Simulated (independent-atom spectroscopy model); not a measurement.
**Microprobe k-ratios of YSe₂**

Material: YSe₂, density 5.301 g/cm³ (from a DFT-relaxed cell). k-ratios are calculated against notional pure-element standards by Monte Carlo with 8000 tracks; absorption is included, secondary fluorescence is not, and H to Be give no line.

Input settings:

```yaml
task: "epma"
elements: ["Y", "Se"]
counts: [1, 2]
density: 5.301   # g/cm^3
beam_energy: 10.0   # keV
take_off_angle: 40   # deg
```

Beam 10 keV at normal incidence, take-off angle 40°.

| line | mass share (%) | k-ratio | k / mass fraction | escaping fraction | mean depth (nm) |
| --- | --- | --- | --- | --- | --- |
| Y Lα | 36.0 | 0.297 | 0.82 | 0.73 | 160 |
| Se Lα | 64.0 | 0.618 | 0.97 | 0.83 | 170 |

Run: 0.48 s of CPU time on 1 thread of Intel(R) Xeon(R) Processor @ 2.60GHz (shared host), peak memory 0.87 GiB. The time includes the standards where they had not yet been cached.
